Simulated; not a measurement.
## TiAl3-type CmGa₃

Level of theory: DFT, PBE+U (U_eff = 4 eV on Cm 5f), scalar-relativistic, collinear spin; plane waves to 420 eV with PAW datasets, 10×10×10 k-mesh, Gaussian smearing of 0.05 eV. The datasets are the program's generated set soft_2.

```xyz
4
Lattice="-2.1325 2.1325 4.6492 2.1325 -2.1325 4.6492 2.1325 2.1325 -4.6492" Properties=species:S:1:pos:R:3 pbc="T T T"
Cm    0.0000    0.0000    0.0000
Ga    0.0000    0.0000    4.6492
Ga    0.0000    2.1325    2.3246
Ga    2.1325    0.0000    2.3246
```

The structure was built from a prototype; whether the compound forms in it isn't claimed.

The geometry is fixed. Moments are started on Cm in several ways. q is the propagation vector of an order in a doubled cell, in units of this cell's reciprocal vectors; doubled cells take an equivalent mesh or are counted from a ferromagnetic run in the same cell, unless said otherwise. Energies count from the first row, the state in which the cell was relaxed.

The starts:
- ferromagnetic
- no spin polarisation
- antiparallel, q = (0, 0, 1/2)
- antiparallel, q = (1/2, 1/2, 1/2)

Q: Which start ends lowest?

A: Lowest: ferromagnetic, though «antiparallel, q = (0, 0, 1/2)» lies within 0.8 meV/atom, too near to part.

```tsv
start	largest typed moment (μB)	ΔE (meV/atom)	gap on the mesh (eV)	P (GPa)	final spin moments (μB)
ferromagnetic	7.63*	0.0	metal	0.0	Cm 6.97
no spin polarisation	0.00	1816.5	metal	-0.6	none
antiparallel, q = (0, 0, 1/2)	7.00*	0.8	metal	0.0	Cm 6.97, -6.97
antiparallel, q = (1/2, 1/2, 1/2)	7.00*	6.3	metal	0.1	Cm 6.93, -6.93
```

A star marks runs that didn't start from the typed moments alone: they went on from the state of an earlier run.

1 further start is left out (unconverged or without a whole record).

The program noted a lower state or an instability beside: antiparallel, q = (1/2, 1/2, 1/2). The lower rows of the table may be what it saw.

The row without spin polarisation prices the pairing of the open shell's electrons, in one of several fillings that the shell can take under U, not a magnetic ordering energy.

Only orders that fit these small cells were tried, so the real crystal's order may be another.

Scalar-relativistic only: spin–orbit splittings of the heavy atoms' levels are missing. Site moments are of spin, integrated over atomic spheres.

The open shells may stand above their lowest state.

Timing: 6 of the runs behind this (inputs of 4 to 8 atoms) needed 23 to 97 s of wall time each (median 62 s), on 2 threads (processor not recorded). Among them: PBE+U single point (4 runs, 4 to 8 atoms), 23 to 95 s each; PBE+U fixed-volume relaxation (4 atoms), 97 s. Each time covers all that its run computed. The program was a development build.
